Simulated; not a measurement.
## Calculated 17O NMR of the central transition for NaCaAsO₄

Cell: a Materials Project structure (computed, not necessarily an observed phase), atoms as given.

```cif
data_NaCaAsO4
_symmetry_space_group_name_H-M 'Pnma'
_symmetry_Int_Tables_number 62
_cell_length_a 11.6332
_cell_length_b 6.7475
_cell_length_c 5.3176
_cell_angle_alpha 90.000
_cell_angle_beta 90.000
_cell_angle_gamma 90.000
loop_
_atom_site_label
_atom_site_type_symbol
_atom_site_symmetry_multiplicity
_atom_site_Wyckoff_symbol
_atom_site_fract_x
_atom_site_fract_y
_atom_site_fract_z
Na Na 4 b 0.5000 0.0000 0.0000
Ca Ca 4 c 0.7194 0.7500 0.5057
As As 4 c 0.4020 0.7500 0.4322
O13 O 4 c 0.5399 0.7500 0.3148
O17 O 4 c 0.3956 0.7500 0.7541
O21 O 8 d 0.3315 0.5502 0.2949
```

One atom of each set is listed.

Computed with an electronic-structure code: DFT, r2SCAN, plane waves and PAW, scalar-relativistic, 500 eV cutoff, Γ-centred 2×3×4 k-points, Fermi–Dirac smearing 0.02 eV.

17O has I = 5/2 and Q = -25.58 mb (Pyykkö 2018); at 7.05 T its Larmor frequency is ν₀ = 40.7 MHz. Only the quadrupole interaction is simulated: positions count from each site's isotropic chemical shift, and J coupling is left out, as are shift anisotropy and dipolar coupling, which fast spinning averages.

Q: Give C_Q, η, the quadrupolar product P_Q = |C_Q|(1 + η²/3)^½, the second-order isotropic shift and the breadth of the pattern (fast magic-angle spinning) for each O site.

A: 

| site | first shell | C_Q (MHz) | η | P_Q (MHz) | δ_QIS (ppm) | breadth (kHz) |
| --- | --- | --- | --- | --- | --- | --- |
| O13 | 1 As at 1.72 Å; also 1 Ca at 2.32 Å, 2 Na at 2.42 Å | -8.35 | 0.04 | 8.35 | -252 | 22.3 |
| O17 | 1 As at 1.71 Å; also 1 Ca at 2.42 Å, 2 Na at 2.46 Å | -8.71 | 0.06 | 8.71 | -275 | 24.5 |
| O21 | 1 As at 1.74 Å; also 2 Ca at 2.36–2.46 Å, 1 Na at 2.53 Å | -7.91 | 0.01 | 7.91 | -227 | 19.9 |

δ_QIS = −(ν_Q²/30ν₀²)[I(I+1) − 3/4](1 + η²/3) × 10⁶ ppm with ν_Q = 3|C_Q|/[2I(2I−1)]; it falls as 1/B₀² in ppm, and the breadth as 1/B₀ in kHz.

The broadest static pattern spans 62 kHz. The table holds for spinning faster than that; slower spinning leaves sidebands.

At O13, O17 and O21 V_zz points along its bond to As (within 4°) in each case.

At this cell the r2SCAN pressure is -6 GPa, so with r2SCAN the cell would shrink if it were relaxed. The entry's cell may itself be off. The largest force is 1.0 eV/Å, so the atoms aren't at the calculated equilibrium and relaxing them would move these values.

Run time: the run behind this (28 atoms in its input) took 71 s on one thread of Intel Xeon 6975P-C (Granite Rapids). Launch command: `dft run input.yaml --threads 1 --pin off --max-ram 2560MiB --backend cpu --events-out ev --progress --plain --runs-dir out`. The host was shared, and the program was a development build.
